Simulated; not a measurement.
A generated cell, not matched to a known phase here, of SrMg: P4/nmm, origin choice 1 (No. 129), tP4; a = 4.0310 Å, b = 4.0310 Å, c = 9.2968 Å, α = 90.00°, β = 90.00°, γ = 90.00°; Sr 2c (0.000, 0.500, 0.177); Mg 2c (0.500, 0.000, 0.422). Computed with PBE (plane waves to 420 eV, PAW, scalar-relativistic). Element references, the lowest calculated here: Mg (P6₃/mmc), Sr (Fm-3m).

Question: What formation energy of this P4/nmm form of SrMg from the elements does PBE give?

Answer: -0.01 eV/atom.

A lower structure of this composition may exist.

Static energies, no anion corrections, no zero-point energy. Values are rounded to 0.01 eV/atom. Not shown to be the ambient phase of their composition (a lower form may be missing, and a cell relaxed within its start's symmetry can be a saddle point): SrMg (P4/nmm). The compounds carry no spin polarisation.
